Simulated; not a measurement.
### Question
CdTe (rock salt, space group No. 225) is relaxed with plane-wave PAW PBE+D3(BJ). What lattice parameters of the conventional cell result?

### Answer
a = 6.022 Å.

### Question
Is it a metal or does it have a gap at this level?

### Answer
No gap at this level.

Space group Fm-3m (rock salt). This is a known high-pressure phase of the composition, computed here at zero pressure and temperature. Symmetry was held in the PBE+D3(BJ) relaxation; its stability against distortions is not shown here. The volume moved by -15 % from the start of the relaxation. Scalar-relativistic: spin–orbit coupling is off unless named, which matters more the heavier the elements.

Potentials: the later of the program's two PAW sets.
